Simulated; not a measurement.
An input:

Input:
```yaml
crystal:
  lattice:
    - [2.7190185207, 0.0, 0.0]
    - [-1.3595092604, 2.3547391123, 0.0]
    - [0.0, 0.0, 26.0]
  periodic: [true, true, false]
  atoms:
    - { symbol: As, position: [0.0, 0.0, 0.5] }
kpoints:
  mp_grid: { grid: [30, 30, 1] }
hamiltonian:
  xc: r2scan
  dispersion: d4
  pseudopotentials: { kind: paw }
scf:
  occupations: { method: gaussian, width: 0.05 }
relax:
  f_tol: 0.002
  max_steps: 80
  cell: { stress_2d_tol: 0.01 }
output:
  eigenvalues: true
```

Task: How many symmetry operations and irreducible k-points will the run report?

Result: 24 operations, 91 of 900 k-points.

Task: With a cutoff of 500 eV, how many plane waves at Γ?

Result: 4139.

It took roughly 90 core-seconds on shared server cores.

Space group P6/mmm (flat triangular-type). The layer was typed in or built on a layer type; whether it exists free-standing was not checked. It is flat by the symmetry kept. The cell was relaxed with r²SCAN+D4 under the symmetry of its start; whether a distortion lowers the energy is not shown.

Potentials: the later of the program's two PAW sets.

The program is a plane-wave DFT code.
